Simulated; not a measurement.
**CsCl-type PaTl**

Method: PBE, scalar-relativistic; collinear spin; PAW, 420 eV, Γ-centred 10×10×10 mesh, 0.05 eV Gaussian smearing; PAW files: the program's generated set soft_2.

```yaml
crystal:
  lattice:
    - [3.79911, 0.00000, 0.00000]
    - [0.00000, 3.79911, 0.00000]
    - [0.00000, 0.00000, 3.79911]
  atoms:
    - { symbol: Pa, position: [0.00000, 0.00000, 0.00000] }
    - { symbol: Tl, position: [0.50000, 0.50000, 0.50000] }
```

This is a trial structure made by placing the elements on a prototype's sites, so it needn't be the stable form.

Magnetic state: ferromagnetic, site spin moments Pa 1.10 μB.

The cell above was scaled in volume, its shape and atoms being fixed by the lattice's symmetry. Energies are counted from the cell above.

Cell and atoms are those of this level's equilibrium.

```tsv
V (Å³/atom)	ΔE (meV/atom)	P (GPa)	largest moment (μB)
25.91	24.9	3.7	0.44
26.32	10.9	3.3	1.00
26.87	2.7	1.6	1.05
27.42	0.0	0.0	1.10
27.97	2.4	-1.4	1.14
28.51	9.4	-2.6	1.17
29.34	27.5	-4.3	1.22
30.16	53.1	-5.6	1.26
```

Task: Can a bulk modulus be trusted from these points?

Result: No. The site moments jump between neighbouring points, so the points belong to different magnetic states and not to one curve.

The moment grows with the volume: wider spacing narrows the bands, and exchange then polarises them more fully.

For elements this heavy, spin–orbit coupling would shift levels and gaps; it isn't included here. The run wasn't fully tested for a lower electronic state. Site moments are of spin, integrated over atomic spheres. The moments were started parallel, and the real magnetic order may be another. The run is a metal.

Cost: 8 of the runs behind this (inputs of 2 atoms) took 4.2 to 12 s of wall time each (median 5.3 s), on 2 threads (processor not recorded). The program was a development build.
